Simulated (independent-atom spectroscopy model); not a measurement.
## DyB₆: neutron scattering length density

Material: DyB₆, density 5.544 g/cm³ (from a DFT-relaxed cell). Computed from tabulated neutron scattering lengths and cross sections; absorption goes as the wavelength, and magnetic scattering is left out. The compound holds a resonant absorber, so the scattering length and the 1/v rule are uncertain.

Input settings:

```yaml
task: "neutron"
elements: ["Dy", "B"]
counts: [1, 6]
density: 5.544   # g/cm^3
wavelength: 1.798   # A
hydrogen: "none present"
```

Wavelength 1.798 Å.

| Property | Result |
| --- | --- |
| Scattering length density | 7.15 × 10⁻⁶ Å⁻² |
| Absorption coefficient | 82.2 cm⁻¹ |
| Incoherent coefficient | 0.949 cm⁻¹ |
| N × coherent cross section (no crystal structure) | 0.839 cm⁻¹ |
| 1/e length, absorption and incoherent | 0.120 mm |
| X-ray scattering length density at Cu Kα (rₑNΣf₁, Henke) | 35.7 × 10⁻⁶ Å⁻² |
